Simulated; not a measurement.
Which starts lead to the lowest HfZr2Se4 cell?

The calculation used DFT PBE, scalar-relativistic, plane waves, PAW. Each cell gets a short relaxation within its symmetry: 420 eV, a coarse mesh through Γ, smearing of 0.15 eV, at most 16 steps to 0.08 eV/Å and 0.8 GPa. No spin polarisation. Energies are free energies per atom, good to about 0.1 eV/atom between metallic cells, end volumes are rough, and groups of ends are read at 0.1 Å.

The candidates are structure types from databases with the species swapped, cells proposed by chemical analogy and random cells on Wyckoff sites, with guessed sizes.

| # | made from | sites | V start (Å³/atom) |
| --- | --- | --- | --- |
| 1 | Ca2SnS4 cell (Cmmm) | Zr 4f; Hf 2a; Se 4i, 4h | 24.7 |
| 2 | Ag2HgI4 cell (P-42m) | Zr 2f; Hf 1a; Se 4n | 25.5 |
| 3 | random sites (P-6m2) | Zr 2i; Hf 1b; Se 1c, 2g, 1a | 25.7 |
| 4 | random sites (Cmmm) | Zr 4e; Hf 2d; Se 8n | 23.5 |
| 5 | random sites (P6mm) | Zr 2b; Hf 1a; Se 2b, 2b | 26.5 |
| 6 | random sites (P6/mmm) | Zr 2e; Hf 1b; Se 4h | 24.9 |
| 7 | proposed by analogy (C2/m) | Zr 4i; Hf 2a; Se 4i, 4i | 22.7 |
| 8 | random sites (P6/mmm) | Zr 2c; Hf 1a; Se 3f, 1b | 26.2 |
| 9 | random sites (R-3m) | Zr 6c; Hf 3a; Se 9e, 3b | 24.3 |
| 10 | proposed by analogy (Fd-3m) | Zr 16d; Hf 8a; Se 32e | 22.7 |
| 11 | random sites (P4/mmm) | Zr 1a, 1b; Hf 1c; Se 2e, 2f | 27.5 |
| 12 | random sites (P-3m1) | Zr 2d; Hf 1b; Se 3e, 1a | 23.2 |
| 13 | random sites (P4mm) | Zr 1b, 1a; Hf 1b; Se 4d | 25.8 |
| 14 | random sites (P4/mmm) | Zr 2h; Hf 1b; Se 2e, 1a, 1c | 28.8 |
| 15 | proposed by analogy (R-3m) | Zr 6c; Hf 3a; Se 6c, 6c | 22.7 |
| 16 | random sites (P4/mmm) | Zr 2h; Hf 1d; Se 4k | 24.6 |
| 17 | proposed by analogy (P4/mmm) | Zr 2e; Hf 1c; Se 2f, 1b, 1d | 22.7 |
| 18 | ErV2Ga4 cell (I4/mmm) | Zr 4d; Hf 2a; Se 8h | 21.4 |
| 19 | DyMn2O4 cell (R-3m) | Zr 6c; Hf 3a; Se 6c, 6c | 25.5 |
| 20 | random sites (P4mm) | Zr 2c; Hf 1a; Se 4d | 27.4 |

Problem. What does the screen give?

Solution. The lowest end has space group C2/m (No. 12) and 22.8 Å³/atom; only candidate 7 reaches it. The lowest start before relaxing, candidate 7, is that one. 1 other end lies within 0.1 eV/atom of it, so the top isn't resolved yet.

```
 #  E start (eV/atom)  E end (eV/atom)  end group  V end (Å³/atom)       finished  same end as
 7               0.10             0.00       C2/m             22.8            yes            -
 1               0.25             0.06       Cmmm             22.4            yes            -
15               0.20             0.18       R-3m             23.6            yes            -
19               0.60             0.30       R-3m             26.5            yes            -
17               0.33             0.33     P4/mmm             22.9            yes            -
10               0.43             0.33      Fd-3m             25.6            yes            -
 2               0.59             0.47      P-42m             27.8            yes            -
20               4.43             0.49       P4mm             20.0  stopped early            -
18               0.96             0.53     I4/mmm             22.2            yes            -
 4               1.66             0.74       Cmmm             28.4            yes            -
11               1.49             1.12     P4/mmm             24.2            yes            -
 3               2.00             1.13      P-6m2             30.5            yes            -
 6               1.25             1.14     P6/mmm             24.2            yes            -
13               2.46             1.20       P4mm             38.7            yes            -
14               1.69             1.20     P4/mmm             28.6            yes            -
 9               1.60             1.20       R-3m             21.9            yes            -
 5               1.86             1.22       P6mm             28.8            yes            -
12               2.37             1.26      P-3m1             22.8            yes            -
 8               5.31             1.34     P6/mmm             45.5            yes            -
16               6.18             2.01     P4/mmm             47.9            yes            -
```

Energies count from the lowest end; groups are read at 0.1 Å. Cells stopped early, at the step cap or the time limit, are upper bounds. Ends are matched loosely, so a merged end can be a slightly distorted copy, and ends listed apart can be strained forms of one structure.

Weakly bound directions are ill-defined at this level, which has no dispersion term (R-3m at 23.6 Å³/atom, R-3m at 26.5 Å³/atom), and this can change margins and order among such cells. These runs have no spin–orbit coupling, which can matter for Hf. The runs shown took about 50 CPU minutes on Intel(R) Xeon(R) Processor @ 2.50GHz (Skylake/Cascade Lake), a shared host. Some structure types and database cells were kept out of the candidates from the start, so a known form may be missing.
